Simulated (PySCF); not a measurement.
A molecule has these computed properties:

| Property | Result |
|---|---|
| highest occupied level (M06-2X/def2-TZVPD, PySCF; gas phase, geometry PBE0-D3(BJ)/def2-TZVP) | -7.59 eV |
| mean static polarisability (PBE/def2-TZVPD, PySCF; gas phase, geometry PBE0-D3(BJ)/def2-TZVP) | 59.6 bohr³ |
| dipole moment (CAM-B3LYP/def2-TZVPD, PySCF; gas phase, geometry PBE0-D3(BJ)/def2-TZVP) | 5.66 D |
| orbital gap (CAM-B3LYP/def2-TZVPD, PySCF; gas phase, geometry PBE0-D3(BJ)/def2-TZVP) | 4.47 eV |
| orbital gap (M06-2X/def2-TZVPD, PySCF; gas phase, geometry PBE0-D3(BJ)/def2-TZVP) | 3.96 eV |
| highest occupied level (PBE/def2-TZVPD, PySCF; gas phase, geometry PBE0-D3(BJ)/def2-TZVP) | -5.52 eV |
| mean static polarisability (M06-2X/def2-TZVPD, PySCF; gas phase, geometry PBE0-D3(BJ)/def2-TZVP) | 58.6 bohr³ |
| orbital gap (B3LYP/def2-TZVPD, PySCF; gas phase, geometry B3LYP-D3(BJ)/def2-TZVP) | 1.85 eV |
| mean static polarisability (CAM-B3LYP/def2-TZVPD, PySCF; gas phase, geometry PBE0-D3(BJ)/def2-TZVP) | 59.3 bohr³ |

Task: Which substance is it?
(A) F2Zn (SMILES [F][Zn][F])
(B) I2Zn (SMILES [I][Zn][I])
(C) H4SiZn (SMILES [SiH3][ZnH])
(D) SZn (SMILES [S]=[Zn])

Result: D, SZn (SMILES [S]=[Zn]). The others differ: I2Zn (SMILES [I][Zn][I]) has orbital gap 7.69 eV (M06-2X/def2-TZVPD, PySCF; gas phase, geometry PBE-D3(BJ)/def2-SVP) and mean static polarisability 105 bohr³ (PBE/def2-TZVPD, PySCF; gas phase, geometry PBE-D3(BJ)/def2-SVP); F2Zn (SMILES [F][Zn][F]) has mean static polarisability 19.3 bohr³ (M06-2X/def2-TZVPD, PySCF; gas phase, geometry B3LYP-D3(BJ)/def2-TZVP) and orbital gap 11.23 eV (M06-2X/def2-TZVPD, PySCF; gas phase, geometry B3LYP-D3(BJ)/def2-TZVP); H4SiZn (SMILES [SiH3][ZnH]) has orbital gap 7.44 eV (M06-2X/def2-TZVPD, PySCF; gas phase, geometry B3LYP-D3(BJ)/def2-TZVP) and highest occupied level -6.31 eV (PBE/def2-TZVPD, PySCF; gas phase, geometry B3LYP-D3(BJ)/def2-TZVP).
